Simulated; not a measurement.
CdIn₂O₄ (spinel, Fd-3m) at seven volumes, PBEsol in a plane-wave PAW code, atoms relaxed at each in a fixed cubic cell. One row is withheld.

| V (Å³/atom) | P (GPa) | gap on the k-mesh (eV) |
|---|---|---|
| 12.616 | 16.62 | 1.35 |
| 13.032 | ? | ? |
| 13.448 | 4.61 | 1.10 |
| 13.864 | 0.00 | 0.98 |
| 14.280 | -3.88 | 0.86 |
| 14.696 | -7.13 | 0.75 |
| 15.112 | -9.89 | 0.64 |

### Question
Fit the shown pressures and predict the withheld one.

### Answer
P = (3/2)B₀(x^(7/2) − x^(5/2))[1 + (3/4)(B′ − 4)(x − 1)] with x = (V₀/V)^(2/3). Least squares on the six rows gives V₀ = 13.864 Å³/atom, B₀ = 141 GPa, B′ = 4.75. At V = 13.032, x = 1.0421 and P = 10.11 GPa. The run itself gave 10.10 GPa.

### Question
Do the same for the gap.

### Answer
A parabola in y = ln(V/V₀) gives E_g = 0.98 + (-3.9)y + (0)y² eV; at y = -0.0619 that is 1.22 eV. The run gave 1.22 eV.

The PBEsol relaxation kept the symmetry of its start. Spin–orbit coupling is left out wherever it is not named.

Potentials: the later of the program's two PAW sets.
